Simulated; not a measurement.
A starting guess for KF:

```xyz
2
Lattice="0.0000 2.6735 2.6735 2.6735 0.0000 2.6735 2.6735 2.6735 0.0000" Properties=species:S:1:pos:R:3 pbc="T T T"
K      0.0000     0.0000     0.0000
F      2.6735     2.6735     2.6735
```

**Question.** What pressure does plane-wave PAW PBE find here?

**Answer.** 1.3 GPa.

**Question.** Cell and atoms are relaxed under the start's symmetry. What changes?

**Answer.** The volume grows by 4.1 % and the energy changes by -3 meV/atom; space group Fm-3m. Structure at the end of this first relaxation, on an 8×8×8 k-mesh:
```xyz
2
Lattice="0.0000 2.7096 2.7096 2.7096 0.0000 2.7096 2.7096 2.7096 0.0000" Properties=species:S:1:pos:R:3 pbc="T T T"
K      0.0000     0.0000     0.0000
F      2.7096     2.7096     2.7096
```

The PBE relaxation kept the symmetry of its start.

Potentials: the later of the program's two PAW sets.
